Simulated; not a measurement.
A relaxation computed with an electronic-structure code, from input to last step.

```yaml
crystal:
  lattice:
    - [4.3301765753, 0.0, 0.0]
    - [0.0, 4.3301765753, 0.0]
    - [0.0, 0.0, 9.771479167]
  atoms:
    - { symbol: Sr, position: [0.0, 0.0, 0.0] }
    - { symbol: Sr, position: [0.5, 0.5, 0.5] }
    - { symbol: Si, position: [0.0, 0.0, 0.3730849439] }
    - { symbol: Si, position: [0.5, 0.5, 0.1269150561] }
    - { symbol: Si, position: [0.5, 0.5, 0.8730849439] }
    - { symbol: Si, position: [0.0, 0.0, 0.6269150561] }
    - { symbol: Pd, position: [0.0, 0.5, 0.25] }
    - { symbol: Pd, position: [0.5, 0.0, 0.25] }
    - { symbol: Pd, position: [0.5, 0.0, 0.75] }
    - { symbol: Pd, position: [0.0, 0.5, 0.75] }
basis:
  ecutwfc: 500
kpoints:
  mp_grid: { grid: [8, 8, 4] }
hamiltonian:
  xc: r2scan
scf:
  occupations: { method: gaussian, width: 0.1 }
output:
  forces: true
  stress: true
  eigenvalues: true
relax:
  adjacent_minimum: "off"
  f_tol: 0.008
  max_steps: 40
  cell: { stress_tol: 0.015, fix: [c, angles] }
```

```bash
dft run input.yaml --threads 1 --pin off --max-ram 2560MiB --backend cpu --events-out ev --progress --plain --runs-dir out
```

Method: DFT r2SCAN, scalar-relativistic, plane waves, PAW.

Of 5 frames 4 are shown, positions in Å and forces in eV/Å; the SCF threshold varies from step to step. Steps run on the plane waves of an earlier cell, with a Pulay correction in the pressure. The basis is chosen afresh for the last frame, the zero of the energies, and at times for earlier ones too; energy and pressure can step there, also at an unchanged geometry. Where two frames share a geometry here, they differ by under 2 meV/atom and 0.3 GPa.

```xyz
10
Lattice="4.3302 0.0000 0.0000 0.0000 4.3302 0.0000 0.0000 0.0000 9.7715" Properties=species:S:1:pos:R:3:forces:R:3 pbc="T T T" step=1 free_energy_over_end_meV_per_atom=0.10 pressure_GPa=1.07
Sr    0.0000    0.0000    0.0000    0.0000    0.0000    0.0000
Sr    2.1651    2.1651    4.8857    0.0000    0.0000    0.0000
Si    0.0000    0.0000    3.6456    0.0000    0.0000    0.0345
Si    2.1651    2.1651    1.2401    0.0000    0.0000   -0.0345
Si    2.1651    2.1651    8.5313    0.0000    0.0000    0.0345
Si    0.0000    0.0000    6.1259    0.0000    0.0000   -0.0345
Pd    0.0000    2.1651    2.4429    0.0000    0.0000    0.0000
Pd    2.1651    0.0000    2.4429    0.0000    0.0000    0.0000
Pd    2.1651    0.0000    7.3286    0.0000    0.0000    0.0000
Pd    0.0000    2.1651    7.3286    0.0000    0.0000    0.0000
10
Lattice="4.3389 0.0000 0.0000 0.0000 4.3389 0.0000 0.0000 0.0000 9.7715" Properties=species:S:1:pos:R:3:forces:R:3 pbc="T T T" step=2 free_energy_over_end_meV_per_atom=0.05 pressure_GPa=0.61
Sr    0.0000    0.0000    0.0000    0.0000    0.0000    0.0000
Sr    2.1695    2.1695    4.8857    0.0000    0.0000    0.0000
Si    0.0000    0.0000    3.6453    0.0000    0.0000    0.0125
Si    2.1695    2.1695    1.2404    0.0000    0.0000   -0.0125
Si    2.1695    2.1695    8.5310    0.0000    0.0000    0.0125
Si    0.0000    0.0000    6.1262    0.0000    0.0000   -0.0125
Pd    0.0000    2.1695    2.4429    0.0000    0.0000    0.0000
Pd    2.1695    0.0000    2.4429    0.0000    0.0000    0.0000
Pd    2.1695    0.0000    7.3286    0.0000    0.0000    0.0000
Pd    0.0000    2.1695    7.3286    0.0000    0.0000    0.0000
10
Lattice="4.3378 0.0000 0.0000 0.0000 4.3378 0.0000 0.0000 0.0000 9.7715" Properties=species:S:1:pos:R:3:forces:R:3 pbc="T T T" step=3 free_energy_over_end_meV_per_atom=0.04 pressure_GPa=0.65
Sr    0.0000    0.0000    0.0000    0.0000    0.0000    0.0000
Sr    2.1689    2.1689    4.8857    0.0000    0.0000    0.0000
Si    0.0000    0.0000    3.6460    0.0000    0.0000    0.0089
Si    2.1689    2.1689    1.2398    0.0000    0.0000   -0.0089
Si    2.1689    2.1689    8.5317    0.0000    0.0000    0.0089
Si    0.0000    0.0000    6.1255    0.0000    0.0000   -0.0089
Pd    0.0000    2.1689    2.4429    0.0000    0.0000    0.0000
Pd    2.1689    0.0000    2.4429    0.0000    0.0000    0.0000
Pd    2.1689    0.0000    7.3286    0.0000    0.0000    0.0000
Pd    0.0000    2.1689    7.3286    0.0000    0.0000    0.0000
10
Lattice="4.3374 0.0000 0.0000 0.0000 4.3374 0.0000 0.0000 0.0000 9.7715" Properties=species:S:1:pos:R:3:forces:R:3 pbc="T T T" step=5 free_energy_over_end_meV_per_atom=0.00 pressure_GPa=0.65
Sr    0.0000    0.0000    0.0000    0.0000    0.0000    0.0000
Sr    2.1687    2.1687    4.8857    0.0000    0.0000    0.0000
Si    0.0000    0.0000    3.6474    0.0000    0.0000   -0.0044
Si    2.1687    2.1687    1.2383    0.0000    0.0000    0.0044
Si    2.1687    2.1687    8.5332    0.0000    0.0000   -0.0044
Si    0.0000    0.0000    6.1240    0.0000    0.0000    0.0044
Pd    0.0000    2.1687    2.4429    0.0000    0.0000    0.0000
Pd    2.1687    0.0000    2.4429    0.0000    0.0000    0.0000
Pd    2.1687    0.0000    7.3286    0.0000    0.0000    0.0000
Pd    0.0000    2.1687    7.3286    0.0000    0.0000    0.0000
```

It took 4.1 min on 1 thread of Arm Neoverse V2 (shared host), peak memory 0.99 GiB.